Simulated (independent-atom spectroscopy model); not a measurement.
Model calculation of the specular X-ray reflectivity by Parratt recursion with Névot-Croce roughness and Henke factors; no beam divergence or background; θ is the grazing angle of incidence, not 2θ. Photon energy 6930.3 eV (λ = 1.7890 Å).

Task: A film of SnO₂ lies on MgO (density 3.58 g/cm³, roughness 0.25 nm). What thickness, density and surface roughness give this curve?

```tsv
θ (°)	log₁₀ R
0.07	-0.02
0.09	-0.02
0.11	-0.03
0.13	-0.03
0.15	-0.04
0.17	-0.04
0.19	-0.05
0.21	-0.06
0.23	-0.07
0.25	-0.08
0.27	-0.09
0.29	-0.10
0.31	-0.11
0.33	-0.14
0.35	-0.17
0.37	-0.21
0.39	-0.31
0.41	-0.49
0.43	-0.68
0.45	-0.90
0.47	-0.98
0.49	-1.18
0.51	-1.31
0.53	-1.30
0.55	-1.49
0.57	-1.67
0.59	-1.59
0.61	-1.65
0.63	-1.90
0.65	-1.97
0.67	-1.85
0.69	-1.93
0.71	-2.20
0.73	-2.25
0.75	-2.10
0.77	-2.14
0.79	-2.40
0.81	-2.54
0.83	-2.36
0.85	-2.32
0.87	-2.53
0.89	-2.79
0.91	-2.65
0.93	-2.51
0.95	-2.61
0.97	-2.91
0.99	-2.97
1.01	-2.74
1.03	-2.71
1.05	-2.93
1.07	-3.22
1.09	-3.06
1.11	-2.87
1.13	-2.94
1.15	-3.25
1.17	-3.41
1.19	-3.14
1.21	-3.03
1.23	-3.19
1.25	-3.54
```

Result: The curve was made with thickness 51.7 nm, density 6.48 g/cm³ and roughness 0.44 nm. In a fit the fringe spacing fixes the thickness, the fringe contrast, and the critical angle where the film's is the higher one, the density, and the decay at high angle the roughness. Three successive clear minima on this grid, from 0.99° to 1.17°, give λ/(2Δsin θ) ≈ 57 nm without a refraction correction.
